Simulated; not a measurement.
## Formation energy of RaS (zincblende structure)

The computed numbers are results of r²SCAN, scalar-relativistic (no spin polarisation) in a plane-wave PAW code at 600 eV, Γ-centred 6×6×6 mesh, 0.05 eV Gaussian smearing. The datasets are the program's generated set soft_2.

This is a trial structure: the heavier alkaline earths' oxides and chalcogenides take the rock-salt structure.

It takes space group F-43m (No. 216, cubic). The conventional cell has a = 7.244 Å, b = 7.244 Å, c = 7.244 Å, α = 90.00°, β = 90.00°, γ = 90.00°. Ra (site symmetry -43m) has 4 S at 3.14 Å as nearest neighbours. S (site symmetry -43m) has 4 Ra at 3.14 Å as nearest neighbours. (Neighbours are counted to 15 % beyond the shortest distance.)

The elements were computed in their standard states with the same datasets, cutoff and functional (metals past bismuth relaxed, though not below 94.5 % of their measured volumes, the rest of the way estimated from pressure and bulk modulus). Absolute energies hang on the potentials; compare differences alone.

Energy of the relaxed cell (2 atoms, smearing extrapolated to zero): -16277.218 eV. Elements, in eV/atom: Ra -15367.428, S -905.817.

Q: What is the formation energy?

A: [-16277.218 − (1 × -15367.428 + 1 × -905.817)] / 2 = -1.99 eV/atom, or -192 kJ per mole of atoms.

The value is for 0 K, without zero-point energy. Uncorrected semilocal values for oxides, chalcogenides and halides often miss by tenths of an eV an atom. A negative value shows stability against the elements alone, not against other compounds or structures.

Bader charges against formal ones: Ra +1.50 (+2), S −1.50 (−2). The cations give up 75 % of the formal charge; Bader charges stay under formal ones because the anions' density reaches into the cations' basins.

Formal charges Ra²⁺, S²⁻ balance and leave closed shells on every ion, so a band insulator is expected, and the gap is 2.48 eV.

Kohn–Sham gaps of semilocal functionals lie under measured ones, often by a third or more. These numbers lack spin–orbit coupling.

Time and hardware: 6 of the runs behind this (r2SCAN single point; inputs of 2 atoms) took 4.6 to 29 s of wall time each (median 4.8 s), on 2 threads of Arm Neoverse V2. Launch command: `dft run input.yaml --threads 2 --pin off --max-ram 3072MiB --backend cpu --events-out ev --progress --plain --runs-dir out`. The hosts were shared, so the times are rough. The program was a development build.
